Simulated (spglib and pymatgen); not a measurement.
**YSi2 structure problem**

An unreduced description of a crystal follows.

```
CELL_PARAMETERS angstrom
     -2.03775     3.52948     3.99013
      0.00000     0.00000    -3.99013
     -6.11324     3.52948     0.00000
ATOMIC_POSITIONS crystal
  Si 0.33011 0.33906 0.15109
  Si 0.33011 0.33906 0.81775
  Y  0.33011 0.83906 0.48442
```

### Question
Reduce this cell to its standard setting and name the space group.

### Answer
Hexagonal, point group 6/mmm, Pearson symbol hP3; the primitive cell holds 3 atoms. Sites, in one of the equivalent choices of origin:

Space group P6/mmm (No. 191); a = 4.075 Å, b = 4.075 Å, c = 3.990 Å, α = 90.00°, β = 90.00°, γ = 120.00°

```csv
atom,site,symmetry,x,y,z
Y,1a,6/mmm,0.0000,0.0000,0.0000
Si,2d,-6m2,0.3333,0.6667,0.5000
```

The structure is the DFT-relaxed one (GGA, GGA+U or r2SCAN) of Materials Project entry mp-2568. Worked out with spglib and pymatgen to 0.01 Å.
